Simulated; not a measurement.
## Computed properties of Nd2HgS4

Nd₂HgS₄:
```cif
data_Hg2Nd4S8
_chemical_formula_sum 'Nd4 Hg2 S8'
_space_group_name_H-M_alt 'P 1'
_space_group_IT_number 1
_cell_length_a 8.19521
_cell_length_b 8.19521
_cell_length_c 8.19521
_cell_angle_alpha 60.000
_cell_angle_beta 60.000
_cell_angle_gamma 60.000
loop_
_space_group_symop_operation_xyz
  'x, y, z'
loop_
_atom_site_label
_atom_site_type_symbol
_atom_site_fract_x
_atom_site_fract_y
_atom_site_fract_z
_atom_site_occupancy
Nd1 Nd 0.62500 0.12500 0.62500 1
Nd2 Nd 0.62500 0.62500 0.62500 1
Nd3 Nd 0.12500 0.62500 0.62500 1
Nd4 Nd 0.62500 0.62500 0.12500 1
Hg1 Hg 0.25000 0.25000 0.25000 1
Hg2 Hg 0.00000 0.00000 0.00000 1
S1 S 0.86824 0.86824 0.86824 1
S2 S 0.85471 0.38176 0.38176 1
S3 S 0.86824 0.86824 0.39529 1
S4 S 0.38176 0.85471 0.38176 1
S5 S 0.39529 0.86824 0.86824 1
S6 S 0.38176 0.38176 0.38176 1
S7 S 0.86824 0.39529 0.86824 1
S8 S 0.38176 0.38176 0.85471 1
```
Starting moments (μB, in the order of the atoms Nd Nd Nd Nd Hg Hg S S S S S S S S): 3.1 3.1 3.1 3.1 0.0 0.0 -0.1 -0.1 -0.1 -0.1 -0.1 -0.1 -0.1 -0.1.

Space group Fd-3m (No. 227), spinel; conventional cell a = b = c = 11.5898 Å, α = β = γ = 90.00°.

Method: the unnamed program at the PBE level (PAW). Geometry: relaxed at this level of theory. Other levels are named where they apply.

**Cell and energy**

```yaml
volume_per_atom: 27.80 Å³
density: 5.27 g/cm³
```

**Electronic structure**

```yaml
electronic_character: no gap, with almost no states at the Fermi level (zero-gap or semimetallic)
Density of states at the Fermi level: 0.00 states/eV per atom (mean over ±0.08 eV)
```

**Magnetism**

```yaml
magnetic_order: ferromagnetic
net_moment: 0.86 μB per atom
```

The start of the workflow was typed in or built on a structure type; neither database checked (COD, Materials Project) lists it. Its standing as an ambient phase is unchecked. The PBE relaxation kept the symmetry of its start; its stability against distortions is not shown here. Spin order of the final state: ferromagnetic, the only order run, not a proven ground state. Caveat: open 4f shells can settle in a state that is not the lowest. No Hubbard U is applied. The compound may be a true metal, but semilocal functionals without U, or a wrong spin order, can also close a gap. Spin–orbit coupling is left out wherever it is not named.

Potentials: the later of the program's two PAW sets.
